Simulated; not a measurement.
A starting guess for GeMo$_{2}$:

```xyz
6
Lattice="4.1188 0.0000 0.0000 0.0000 4.1188 0.0000 0.0000 0.0000 6.2847" Properties=species:S:1:pos:R:3 pbc="T T T"
Mo     0.0000     0.0000     0.0000
Mo     2.0594     2.0594     0.0000
Mo     2.0594     0.0000     1.6969
Mo     0.0000     2.0594     4.5878
Ge     2.0594     0.0000     4.3993
Ge     0.0000     2.0594     1.8854
```

What pressure and largest force component does the unnamed program at the PBE level (PAW) find here?

-4.5 GPa and 0.46 eV/Å.

Cell and atoms are relaxed under the start's symmetry. What changes?

The volume shrinks by 10.6 % and the energy changes by -170 meV/atom; space group P4/nmm. Structure at the end of this first relaxation, on a coarse k-mesh:
```xyz
6
Lattice="3.7103 0.0000 0.0000 0.0000 3.7103 0.0000 0.0000 0.0000 6.9221" Properties=species:S:1:pos:R:3 pbc="T T T"
Mo     0.0000     0.0000     0.0000
Mo     1.8552     1.8552     0.0000
Mo     1.8552     0.0000     2.2860
Mo     0.0000     1.8552     4.6361
Ge     1.8552     0.0000     4.8986
Ge     0.0000     1.8552     2.0235
```

A made-up cell: these elements were put on the sites of a structure type; neither database checked (COD, Materials Project) lists it. Whether it is the stable phase at ambient conditions was not checked. Symmetry was held in the PBE relaxation; its stability against distortions is not shown here. No spin polarisation was allowed.

Potentials: the later of the program's two PAW sets.
